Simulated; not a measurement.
**Property card for two-dimensional CdGaInO4**

CdGaInO₄:
```
CELL_PARAMETERS angstrom
      3.40089     0.00000     0.00000
     -1.70044     2.94526     0.00000
      0.00000     0.00000    41.00000
ATOMIC_POSITIONS crystal
  O  0.00000 0.00000 0.59171
  Ga 0.33333 0.66667 0.41945
  O  0.33333 0.66667 0.46487
  Cd 0.66667 0.33333 0.57774
  O  0.66667 0.33333 0.51719
  In 0.00000 0.00000 0.49497
  O  0.00000 0.00000 0.40829
```
Free-standing layer in the xy plane with vacuum along z and no interaction between images.

Method: PBE (plane waves, PAW). Lattice and atoms are relaxed at this level; other levels are named.

**Structure**

```
Item                                         Value
-------------------------------------  -----------
In-plane lattice                       a = 3.401 Å
Distance between the outermost nuclei       7.52 Å
```

**Electronic structure**

```
Property                                                                                     Result
-----------------------------------------  --------------------------------------------------------
Electronic character                                                                       metallic
Work function                              6.83 from the upper, 4.24 eV from the lower vacuum level
Step of the vacuum level across the layer                                                   2.59 eV
Gap with spin–orbit coupling                                                                   none
```

**Phonons**

```
Item                                              Result
-----------------------------  -------------------------
Highest zone-centre frequency                   637 cm⁻¹
Dynamical stability at Γ       no clearly imaginary mode
```

Space group P3m1 (InGaZnO4 single slab-type). The layer was typed in or built on a layer type; whether it exists free-standing was not checked. Symmetry was held in the PBE relaxation. As this level gives no gap, phonon frequencies hold no LO–TO term and depend on the k-mesh and smearing (Fermi–Dirac, 0.1 eV here). Spin–orbit coupling is left out wherever it is not named.

Potentials: the later of the program's two PAW sets.
